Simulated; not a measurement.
Competing defect configurations in anatase TiO2, charge 0

Calculated with an electronic-structure code (density functional theory, PAW, plane waves); no spin–orbit coupling unless a column names it. Supercell Ti36O73, charge 0, a = 11.311 Å, b = 11.311 Å, c = 9.548 Å, α = 90.00°, β = 90.00°, γ = 90.00°, the single k point (¼, ¼, ¼) without its symmetry partners. All starts hold the same atoms, so total energies compare directly. Each was relaxed with PBEsol in a fixed cell; other functionals are single points on PBEsol atoms.

Starts (places in fractions of the cell):
- start 1: O started in the widest void at (0.333, 0.634, 0.589)
- start 2: an added O started as a split pair with an O atom at (0.333, 0.500, 0.458)
- start 3: O started at a second open point at (0.417, 0.629, 0.375)
- start 4: an added O started as a split pair with a Ti atom at (0.500, 0.500, 0.500)
- start 5: O started midway between two neighbours at (0.583, 0.500, 0.479)
- start 6: O started on a Ti site and Ti started in the widest void, 2.57 Å apart on the ideal sites at (0.500, 0.500, 0.500; 0.634, 0.333, 0.411)

Task: Which start is likely to end lowest, and by about how much?

Result: PBEsol: start 1, start 2, start 4 (one structure), by 1.02 eV over the next; r²SCAN: start 1, start 2, start 4 (one structure), by 1.04 eV over the next; HSE06: start 1, start 2, start 4 (one structure), by 1.02 eV over the next.

| start | PBEsol energy above the lowest (eV) | r²SCAN energy above the lowest (eV) | HSE06 energy above the lowest (eV) | moment (μB; PBEsol, HSE06) | nearest atoms at the end (Å) |
| --- | --- | --- | --- | --- | --- |
| start 1 | 0.00 | 0.00 | 0.00 | 0 (no spin) | O 1.44, Ti 2.12, Ti 2.12, Ti 2.12 |
| start 2 | 0.00 | 0.00 | 0.00 | 0 (no spin) | O 1.44, Ti 2.11, Ti 2.12, Ti 2.12 |
| start 3 | 1.02 | 1.04 | 1.02 | 0 (no spin) | O 1.41, Ti 1.92, Ti 2.34, O 2.36 |
| start 4 | 0.00 | 0.00 | 0.00 | 0 (no spin) | O 1.44, Ti 2.12, Ti 2.12, Ti 2.12 |
| start 5 | 1.02 | 1.04 | 1.02 | 0 (no spin) | O 1.41, Ti 1.92, Ti 2.35, O 2.36 |
| start 6 | 2.62 | 2.94 | 2.91 | 0 (no spin) | O 1.37, Ti 1.98, Ti 1.99, O 2.20 |

The functionals agree on the lowest. By HSE06 the Boltzmann weight of the second against the lowest is about 7e-06 at 1000 K, before site counts and vibrations. In start 1, start 5, start 6 an atom moved over 1.2 Å, so the end is another structure than the start's name says. All ends ran without spin; a pair of light atoms that share a site can have a triplet below.

Nearest atoms count from the first placed atom, else from the first vacant site. Each end is a point of small forces, not tested as a minimum, and a lower structure may exist that no start reached.

Wall-clock times with 109 atoms in the input: r2SCAN single point (6 runs), 4.9 to 5.4 s each; PBEsol relaxation (6 runs), 8.9 to 29 s each; HSE06 single point (6 runs), 44 to 45 s each. They ran on one NVIDIA GB200 GPU, with 8 threads of Arm Neoverse V2. Launch command: `dft run in.yaml --threads 8 --pin off --max-ram 118750MiB --runs-dir r --events-out ev --progress --plain --backend cuda --devices 0, --max-vram 170GiB`. This isn't a like-for-like benchmark. The hosts were shared, and the program was a development build.
